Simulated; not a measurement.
Values for one crystal, relaxed and computed with an electronic-structure code at the PBEsol level (PAW); other levels are named.

```yaml
volume_per_atom: 10.93 Å³
electronic_character: metallic (no gap)
Formation energy from the elements (no fitted shifts): -2.21 eV/atom
mechanical_stability: stable (all eigenvalues of C positive)
Bulk modulus (Birch–Murnaghan fit): 191 GPa
zone_centre_stability: no imaginary mode at Γ
highest_zone_centre_frequency: 603 cm⁻¹
```

Problem. Which of these materials gives this?
A. LaBPd3, cubic perovskite
B. InGaAs2, R3m (In on 3a, Ga on 3a, As on 3a, As on 3a)
C. SiRh, P6/mmm (Rh on 3f, Si on 1a, Si on 2d)
D. LaNiO3, R-3c (La on 6a, Ni on 6b, O on 18e)

Solution. D, LaNiO3, R-3c (La on 6a, Ni on 6b, O on 18e)

The workflow started from a Materials Project entry (that database holds measured and hypothetical structures alike); the Crystallography Open Database files this formula in space group No. 167, but the cells were not matched. Its standing as an ambient phase is unchecked. The cell was relaxed with PBEsol under the symmetry of its start. The workflow began spin-polarised and lost its moments. No Hubbard U is applied. The compound may be a true metal, but semilocal functionals without U, or a wrong spin order, can also close a gap. As this level gives no gap, phonon frequencies hold no LO–TO term and depend on the k-mesh and smearing (Fermi–Dirac, 0.1 eV here). On the denser mesh and wider smearing of the elastic run this cell carries a stress of 0.3 GPa. The references are the lowest solids computed at this level, not always the standard phases (solids in place of the gases). Scalar-relativistic: spin–orbit coupling is off unless named, which matters more the heavier the elements.

Potentials: the later of the program's two PAW sets.
